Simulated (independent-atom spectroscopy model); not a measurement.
# Ion backscattering of Li₄Mn₃O₈

Material: Li₄Mn₃O₈, density 3.653 g/cm³ (from a DFT-relaxed cell). Calculated for a thin film: kinematic factor at the mean atomic weight, Rutherford cross section in the laboratory frame with L'Ecuyer screening, area = atoms × cross section. Energy loss, isotope splitting and nuclear resonances are left out, resolution is ideal, and atoms about as light as the ion give no peak.

Input settings:

```yaml
task: "rbs"
elements: ["Li", "Mn", "O"]
counts: [4, 3, 8]
density: 3.653   # g/cm^3
ion: "He"
ion_energy: 1.5   # MeV
scattering_angle: 150   # deg
```

Conditions: 1.5 MeV ⁴He ions, scattering angle 150°.

| energy (keV) | assignment | relative intensity | kinematic factor | cross section (b/sr) |
| --- | --- | --- | --- | --- |
| 127 | Li | 0.95 | 0.0844 | 0.0116 |
| 577 | O | 24.7 | 0.3848 | 0.151 |
| 1142 | Mn | 100.0 | 0.7615 | 1.63 |

Question: How do the shares of the listed intensity compare with the atomic fractions?

Answer: Mn: 79.6 % of the intensity, 20.0 % of the atoms; O: 19.7 % of the intensity, 53.3 % of the atoms; Li: 0.8 % of the intensity, 26.7 % of the atoms. The Rutherford cross section grows roughly as Z².
